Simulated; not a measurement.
MoW (Cmcm), relaxed with PBE (plane waves, PAW): a = 2.6001 Å, b = 10.7057 Å, c = 4.6802 Å, α = β = γ = 90.00°.

ΔH_f (eV/atom): 0.41

Problem. The same phase is relaxed and computed with r²SCAN in the same code. What are the cell and these values now?

Solution. a = 2.5857 Å, b = 10.6123 Å, c = 4.6880 Å, α = β = γ = 90.00°.

- ΔH_f (eV/atom): 0.46

Typed or built starts, not in the databases checked: MoW, Cmcm (W on 4c, Mo on 4c). All cells were relaxed under the symmetry of their starts (and spin orders); stability against distortions was not tested throughout. Named crystals with no word on spin ran without spin polarisation. Spin–orbit coupling is left out wherever it is not named.

Potentials: the earlier of the program's two PAW sets. The files were generated under PBE; for other functionals the program regenerates the frozen cores, and for LDA and PBEsol the local potential too.

The program is a plane-wave DFT code.

Formation energies count from the lowest solids of the elements computed at the same level, not from gases.
